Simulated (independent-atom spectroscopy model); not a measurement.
## X-ray reflectivity of Si₃N₄ / MgO / La₂O₃ / GaN

Simulated: specular X-ray reflectivity by Parratt recursion with Névot-Croce roughness and Henke factors; no beam divergence or background; θ is the grazing angle of incidence, not 2θ. Photon energy 8047.8 eV; layers from the top.

```
layer  density (g/cm³)  thickness (nm)  roughness of its top (nm)
Si₃N₄             3.01            7.49                       0.58
  MgO             3.41            6.19                       0.31
La₂O₃             6.16            3.86                       0.43
  GaN             6.15       substrate                       0.74
```

```
θ (°)  log₁₀ R
  0.1    -0.01
 0.15    -0.01
  0.2    -0.02
 0.25    -0.04
  0.3    -0.18
 0.35    -1.23
  0.4    -1.51
 0.45    -1.79
  0.5    -2.18
 0.55    -2.88
  0.6    -3.21
 0.65    -2.67
  0.7    -2.52
 0.75    -2.64
  0.8    -3.05
 0.85    -4.08
  0.9    -4.12
 0.95    -3.43
    1    -3.32
 1.05    -3.50
  1.1    -3.96
 1.15    -4.97
  1.2    -4.57
 1.25    -4.13
  1.3    -4.04
 1.35    -4.16
  1.4    -4.47
 1.45    -5.13
  1.5    -7.02
 1.55    -5.14
  1.6    -4.75
 1.65    -4.67
  1.7    -4.80
 1.75    -5.18
  1.8    -6.13
 1.85    -6.14
  1.9    -5.43
 1.95    -5.26
    2    -5.35
 2.05    -5.69
  2.1    -6.39
 2.15    -6.36
  2.2    -5.86
 2.25    -5.69
  2.3    -5.72
 2.35    -5.94
  2.4    -6.41
 2.45    -7.50
  2.5    -7.34
 2.55    -6.72
  2.6    -6.60
 2.65    -6.73
  2.7    -7.09
 2.75    -7.43
  2.8    -7.11
 2.85    -6.81
  2.9    -6.71
 2.95    -6.76
    3    -6.95
 3.05    -7.29
```

The reflectivity stays below one half from 0.35° on. Away from its ends the grid shows 8 minima deeper than 0.02 in log₁₀ R, and log₁₀ R is -7.3 at 3.05°.
